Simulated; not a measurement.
Ti (P6/mmm), relaxed with LDA (plane waves, PAW): a = b = 4.4510 Å, c = 2.7704 Å, α = β = 90.00°, γ = 120.00°.

Q: The same phase is relaxed and computed with PBEsol in the same code. What is the cell now?

A: a = b = 4.5142 Å, c = 2.7990 Å, α = β = 90.00°, γ = 120.00°.

Not the usual ambient phase: Ti, P6/mmm (Ti on 1a, Ti on 2d). All cells were relaxed under the symmetry of their starts (and spin orders); stability against distortions was not tested throughout. Rows with no word on spin ran without spin polarisation.

Potentials: the earlier of the program's two PAW sets. The files were generated under PBE; for other functionals the program regenerates the frozen cores, and for LDA and PBEsol the local potential too.

The program is a plane-wave DFT code.
